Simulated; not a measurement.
Total density of states per atom from plane-wave PAW PBEsol, in 0.25 eV bins, energy from the Fermi level:

```
E (eV) | states/eV/atom
    -7.85 | ### 0.13
    -7.60 |  0.00
    -7.35 |  0.00
    -7.10 |  0.00
    -6.85 |  0.00
    -6.60 |  0.00
    -6.35 |  0.00
    -6.10 |  0.02
    -5.85 | # 0.05
    -5.60 | ######## 0.37
    -5.35 | ########## 0.48
    -5.10 | ######### 0.43
    -4.85 | ########## 0.50
    -4.60 | ########### 0.52
    -4.35 | ########## 0.46
    -4.10 | ########## 0.49
    -3.85 | ######### 0.43
    -3.60 | ######## 0.41
    -3.35 | ########### 0.55
    -3.10 | ############ 0.57
    -2.85 | ############# 0.61
    -2.60 | ################# 0.82
    -2.35 | ################# 0.81
    -2.10 | ############# 0.64
    -1.85 | ################ 0.76
    -1.60 | ############### 0.70
    -1.35 | ############# 0.65
    -1.10 | ################## 0.86
    -0.85 | ################## 0.87
    -0.60 | ################# 0.81
    -0.35 | ######## 0.40
    -0.10 | ### 0.15
     0.15 | ########### 0.55
     0.40 | ############## 0.69
     0.65 | ################ 0.77
     0.90 | ################## 0.85
     1.15 | ################# 0.83
     1.40 | ######################## 1.13
     1.65 | ######################### 1.18
     1.90 | ############################## 1.45
     2.15 | ###################### 1.08
     2.40 | ################# 0.84
     2.65 | ################# 0.83
     2.90 | ################# 0.82
     3.15 | ################### 0.90
     3.40 | ############### 0.73
```

Q: Which compound is it?
A) TiSb2, I4/mcm (Sb on 8h, Ti on 4a)
B) ScF3, ReO3 type
C) In2Ag, I4/mcm (In on 8h, Ag on 4a)
D) LuBPd3, cubic perovskite

A: A, TiSb2, I4/mcm (Sb on 8h, Ti on 4a). Within 0.5 eV of the Fermi level: Ti 3d 60 %, Sb 5p 32 %. Projections are on Löwdin-orthogonalised atomic valence shells; empty p or d shells of many metals are not among them.

The workflow started from an entry of the Crystallography Open Database (COD, 293 K). Its standing as an ambient phase is unchecked. The PBEsol relaxation kept the symmetry of its start; of distortions, only those at the zone centre were tested. The run is not spin-polarised. Scalar-relativistic: spin–orbit coupling is off unless named, which matters more the heavier the elements.

Potentials: the later of the program's two PAW sets.
